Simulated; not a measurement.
**How far is this Ga3BSb2 from the hull?**

Method: DFT PBE, scalar-relativistic, plane waves, PAW. All cells share a 420 eV cutoff and Γ-centred k meshes spaced at most about 0.3 Å⁻¹ (about 0.25 or finer for metals, 2π included). No spin polarisation.

Formation energies are uncorrected and refer to the elements' standard structures at the same level.

All energies are static (0 K, no zero-point motion). Weakly bound directions are ill-defined at this level, which has no dispersion term (Ga3BSb2 P4/mmm). Spin–orbit coupling, which can matter for Sb, is left out.

The competitors are the elements and 3 reference phases of this chemical system (from databases or known types: Ga3Sb, GaSb, GaSb3), relaxed at the same level; other known phases may be missing.

The candidate was reached from: Li3Tl2Cd type (P4/mmm).

```cif
data_structure
_symmetry_space_group_name_H-M 'P 1'
_symmetry_Int_Tables_number 1
_cell_length_a 3.0371
_cell_length_b 3.0371
_cell_length_c 13.2202
_cell_angle_alpha 90.000
_cell_angle_beta 90.000
_cell_angle_gamma 90.000
_cell_volume 121.95
loop_
_atom_site_label
_atom_site_type_symbol
_atom_site_fract_x
_atom_site_fract_y
_atom_site_fract_z
_atom_site_occupancy
Ga1 Ga 0.00000 0.00000 0.89730 1
Ga2 Ga 0.00000 0.00000 0.10270 1
Ga3 Ga 0.00000 0.00000 0.50000 1
B1 B 0.50000 0.50000 0.00000 1
Sb1 Sb 0.50000 0.50000 0.30069 1
Sb2 Sb 0.50000 0.50000 0.69931 1
```

**Question.** Is it stable, and against what?

**Answer.** Not stable. Its formation energy is 0.506 eV/atom. The lowest competing mixture at this composition is this:

```tsv
phase	space group	source	share of atoms	ΔE_f (eV/atom)
Ga	-	element	0.1667	-0.0013
B	-	element	0.1667	0.000
GaSb	F-43m (No. 216)	Materials Project	0.6667	-0.166
```

The lowest database cell of Ga (-0.0013) lies slightly below the reference, hence the non-zero entry.

The mixture lies at -0.111 eV/atom, and the candidate lies 0.62 eV/atom above it. The candidate matches no cell in the subsets of the Crystallography Open Database and the Materials Project at hand. The margin is far too high for a likely synthesis. It holds Sb–Sb nets (shortest 3.04 Å).
